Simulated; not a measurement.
BAs:
```xyz
6
Lattice="3.4290 0.0000 0.0000 -1.7145 2.9696 0.0000 0.0000 0.0000 7.4025" Properties=species:S:1:pos:R:3 pbc="T T T"
B     -0.8573     1.4848     2.4675
B      0.8573     1.4848     4.9350
B      1.7145     0.0000     0.0000
As    -0.8573     1.4848     6.1688
As     0.8573     1.4848     1.2338
As     1.7145     0.0000     3.7013
```

Relaxed with PBEsol. Special points in fractions of this cell's reciprocal vectors: Γ (0.000, 0.000, 0.000); M (0.500, 0.000, 0.000); K (0.333, 0.333, 0.000); A (0.000, 0.000, 0.500); L (0.500, 0.000, 0.500); H (0.333, 0.333, 0.500).

Q: List the band energies nearest the valence-band maximum at these points for plane-wave PAW PBEsol with spin–orbit coupling.

A: In eV from the valence-band maximum; about four levels below and three above (degenerate sets whole), none deeper than 8.9 eV; points with the same levels are listed once.

```json
[
 {"k": "Γ", "below": "-0.96 -0.96 0.00 0.00", "above": "2.12 2.12 2.13 2.13"},
 {"k": "M", "below": "-2.84 -2.84 -2.53 -2.53", "above": "0.30 0.30 0.63 0.63"},
 {"k": "K", "below": "-2.63 -2.63 -2.57 -2.56", "above": "0.67 0.67 2.28 2.29"},
 {"k": "A", "below": "-1.14 -1.14 -0.74 -0.74", "above": "1.91 1.91 2.46 2.46"},
 {"k": "L", "below": "-3.38 -3.38 -3.01 -3.01", "above": "1.74 1.74 2.15 2.15"},
 {"k": "H", "below": "-3.26 -3.26 -2.78 -2.78", "above": "2.71 2.71 3.66 3.66 3.66"}
]
```

Space group P6_422. The start of the workflow was typed in or built on a structure type; neither database checked (COD, Materials Project) lists it. It is not the phase usual at ambient conditions (space group No. 216). The PBEsol relaxation kept the symmetry of its start; of distortions, only those at the zone centre were tested. Its formation energy is positive at this level, so the cell may be metastable or incomplete.

Potentials: the earlier of the program's two PAW sets. The files were generated under PBE; for other functionals the program regenerates the frozen cores, and for LDA and PBEsol the local potential too.
